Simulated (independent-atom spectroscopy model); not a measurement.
X-ray reflectivity of AlAs / SiO₂

Model calculation of the specular X-ray reflectivity by Parratt recursion with Névot-Croce roughness and Henke factors; no beam divergence or background; θ is the grazing angle of incidence, not 2θ. Photon energy 8047.8 eV; layers from the top.

| layer | density (g/cm³) | thickness (nm) | roughness of its top (nm) |
| --- | --- | --- | --- |
| AlAs | 3.68 | 1.95 | 0.14 |
| SiO₂ | 2.2 | substrate | 0.47 |

```
θ (°)  log₁₀ R
  0.1    -0.01
 0.15    -0.02
  0.2    -0.03
 0.25    -0.90
  0.3    -1.37
 0.35    -1.68
  0.4    -1.92
 0.45    -2.11
  0.5    -2.27
 0.55    -2.41
  0.6    -2.54
 0.65    -2.66
  0.7    -2.77
 0.75    -2.87
  0.8    -2.97
 0.85    -3.06
  0.9    -3.15
 0.95    -3.24
    1    -3.32
 1.05    -3.41
  1.1    -3.49
 1.15    -3.58
  1.2    -3.66
 1.25    -3.74
  1.3    -3.82
 1.35    -3.90
  1.4    -3.98
 1.45    -4.07
  1.5    -4.15
 1.55    -4.23
  1.6    -4.31
 1.65    -4.38
  1.7    -4.46
 1.75    -4.54
  1.8    -4.61
 1.85    -4.68
  1.9    -4.75
 1.95    -4.82
    2    -4.88
 2.05    -4.94
  2.1    -4.99
 2.15    -5.04
  2.2    -5.08
 2.25    -5.12
  2.3    -5.16
 2.35    -5.20
  2.4    -5.23
 2.45    -5.26
  2.5    -5.29
 2.55    -5.32
```

The reflectivity stays below one half from 0.25° on. Away from its ends the grid shows no minima deeper than 0.02 in log₁₀ R, and log₁₀ R is -5.3 at 2.55°.
